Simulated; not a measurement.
The relaxed structure here is a generated cell of TaAs: the first start was made by placing the elements on the sites of a structure type, and the end was not matched to a known phase here, so it may be hypothetical. Known forms of TaAs include space group No. 109.

One stationary structure of TaAs. Space group P2₁3 (No. 198), AFLOW prototype AB_cP8_198_a_a (B20, as in FeSi). The numbers are results of PBEsol (plane waves to 420 eV, PAW, scalar-relativistic), not measurements.

```xyz
8
Lattice="5.0730 0.0000 0.0000 0.0000 5.0730 0.0000 0.0000 0.0000 5.0730" Properties=species:S:1:pos:R:3 pbc="T T T"
Ta     0.7073     0.7073     0.7073
Ta     3.2438     1.8292     4.3657
Ta     4.3657     3.2438     1.8292
Ta     1.8292     4.3657     3.2438
As     4.2868     4.2868     4.2868
As     1.7503     3.3227     0.7862
As     0.7862     1.7503     3.3227
As     3.3227     0.7862     1.7503
```

| Property | Value |
|---|---|
| Volume per atom | 16.32 Å³ |
| Band gap | no gap (metallic) |
| Density of states at the Fermi level | about 0.64 states/eV/atom (0.05 eV Fermi–Dirac broadening, 9×9×9 k-mesh) |
| Shortest distances | As–Ta 2.59 Å; Ta–Ta 3.11 Å; As–As 3.14 Å |
| k-mesh | 9×9×9 |

Band energies at high-symmetry points (eV from the Fermi level; labels of this space group; no spin-orbit coupling), from −5 eV up to 2.9 eV:

```json
[
 {"point": "Γ", "energies": "-4.28 -3.73 -3.73 -2.89 -2.89 -2.89 -1.98 -1.98 -1.98 0.83 0.83 0.83 2.15 2.19 2.19 2.67 2.67 2.67"},
 {"point": "X", "energies": "-4.56 -4.56 -4.24 -4.24 -3.05 -3.05 -2.58 -2.58 -2.16 -2.16 -0.66 -0.66 0.89 0.89 1.20 1.20 1.98 1.98 2.24 2.24"},
 {"point": "M", "energies": "-4.41 -4.41 -2.63 -2.63 -2.07 -2.07 -1.28 -1.28 -0.44 -0.44 -0.43 -0.43 0.80 0.80 1.68 1.68"},
 {"point": "R", "energies": "-3.63 -3.63 -3.63 -3.63 -3.35 -3.35 -3.35 -3.35 -0.06 -0.06 -0.06 -0.06 0.42 0.42 0.42 0.42 1.17 1.17 1.17 1.17"},
 {"point": "X1", "energies": "-4.56 -4.56 -4.24 -4.24 -3.05 -3.05 -2.58 -2.58 -2.16 -2.16 -0.66 -0.66 0.89 0.89 1.20 1.20 1.98 1.98 2.24 2.24"}
]
```

No spin polarisation in the result.

The run could not lose the symmetry of its start, so the end can be a saddle point.
